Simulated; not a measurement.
AlN:
```
CELL_PARAMETERS angstrom
      0.00000     2.03527     2.03527
      2.03527     0.00000     2.03527
      2.03527     2.03527     0.00000
ATOMIC_POSITIONS crystal
  Al 0.00000 0.00000 0.00000
  N  0.50000 0.50000 0.50000
```

Relaxed with PBE. Special points in fractions of this cell's reciprocal vectors: Γ (0.000, 0.000, 0.000); X (0.500, 0.000, 0.500); U (0.625, 0.250, 0.625); K (0.375, 0.375, 0.750); L (0.500, 0.500, 0.500); W (0.500, 0.250, 0.750).

**Question.** List the band energies nearest the valence-band maximum at these points for plane-wave PAW PBE.

**Answer.** In eV from the valence-band maximum; about four levels below and three above (degenerate sets whole), none deeper than 8.9 eV; … stands for higher levels left out; points with the same levels are listed once.

```
k              below             above
-  -----------------  ----------------
Γ     0.00 0.00 0.00            5.38 …
X  -7.24 -2.74 -2.74   4.44 5.32 13.81
U  -6.39 -5.36 -2.25   5.74 9.13 12.60
L  -8.17 -1.05 -1.05  6.02 10.87 10.87
W  -5.58 -5.58 -3.85  7.90 10.59 10.59
```

Space group Fm-3m (rock salt). This is a known high-pressure phase of the composition, computed here at zero pressure and temperature. Symmetry was held in the PBE relaxation; its stability against distortions is not shown here.

Potentials: the later of the program's two PAW sets.
